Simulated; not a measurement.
YN:
```
YN
1.0
    0.00000     2.44795     2.44795
    2.44795     0.00000     2.44795
    2.44795     2.44795     0.00000
Y N
1 1
Direct
  0.00000   0.00000   0.00000
  0.50000   0.50000   0.50000
```

Relaxed with r²SCAN. Special points in fractions of this cell's reciprocal vectors: Γ (0.000, 0.000, 0.000); X (0.500, 0.000, 0.500); U (0.625, 0.250, 0.625); K (0.375, 0.375, 0.750); L (0.500, 0.500, 0.500); W (0.500, 0.250, 0.750).

Q: List the band energies nearest the valence-band maximum at these points for r²SCAN with spin–orbit coupling (plane waves, PAW).

A: In eV from the valence-band maximum; about four levels below and three above (degenerate sets whole), none deeper than 8.9 eV; points with the same levels are listed once.

```
k                    below                above
-  -----------------------  -------------------
Γ      0.00 0.00 0.00 0.00  3.51 3.51 3.51 3.51
X  -0.46 -0.46 -0.37 -0.37  0.56 0.56 7.28 7.28
U  -1.62 -1.62 -1.35 -1.35  2.84 2.84 6.75 6.75
L  -2.31 -2.31 -2.30 -2.30  6.19 6.19 6.81 6.81
W  -1.61 -1.61 -1.49 -1.49  4.41 4.41 4.44 4.44
```

Space group Fm-3m (rock salt). The r²SCAN relaxation kept the symmetry of its start. No spin polarisation was allowed.

Potentials: the earlier of the program's two PAW sets.
